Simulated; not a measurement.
YGe2P4:
```yaml
crystal:
  lattice:
    - [3.73160, 0.00000, 0.00000]
    - [-1.86580, 3.23166, 0.00000]
    - [0.00000, 0.00000, 46.00000]
  atoms:
    - { symbol: P, position: [0.33333, 0.66667, 0.39189] }
    - { symbol: Ge, position: [0.66667, 0.33333, 0.41374] }
    - { symbol: P, position: [0.66667, 0.33333, 0.46327] }
    - { symbol: Y, position: [0.00000, 0.00000, 0.50000] }
    - { symbol: P, position: [0.33333, 0.66667, 0.53673] }
    - { symbol: Ge, position: [0.33333, 0.66667, 0.58626] }
    - { symbol: P, position: [0.66667, 0.33333, 0.60811] }
```
Free-standing layer in the xy plane with vacuum along z and no interaction between images.

In-plane strain on the r²SCAN+D4-relaxed layer, atoms relaxed; r²SCAN+D4 (plane waves, PAW). Strained cells keep the symmetry that the strain leaves (C2/m for strain along x alone) and hold one formula unit, so buckling under compression is not allowed; words on stability below refer to the unstrained layer.

```tsv
strain x / y (%)	ΔE (meV/atom)	tension xx (N/m)	tension yy (N/m)	thickness (Å)	work function (eV)
-2 / -2	8.7	-4.22	-4.22	10.04	5.57
-1 / 0	?	?	?	?	?
0 / 0	0.0	0.00	0.00	9.95	5.70
1 / 0	0.7	1.33	0.55	9.92	5.73
2 / 2	8.0	3.56	3.56	9.86	5.83
4 / 4	?	?	?	?	?
```

Problem. Some entries are withheld; supply them.

Solution. 
- 4 / 4, ΔE (meV/atom): 30.5
- 4 / 4, tension xx (N/m): 6.47
- 4 / 4, tension yy (N/m): 6.47
- 4 / 4, thickness (Å): 9.77
- 4 / 4, work function (eV): 5.95
- -1 / 0, ΔE (meV/atom): 0.8
- -1 / 0, tension xx (N/m): -1.42
- -1 / 0, tension yy (N/m): -0.57
- -1 / 0, thickness (Å): 9.97
- -1 / 0, work function (eV): 5.67

Space group P-3m1 (MA2Z4 (octahedral core, outer Z over the far inner Z)-type). The layer was typed in or built on a layer type; whether it exists free-standing was not checked. The cell was relaxed with r²SCAN+D4 under the symmetry of its start; its stability against distortions is not shown here. The workflow began spin-polarised and lost its moments.

Potentials: the later of the program's two PAW sets.
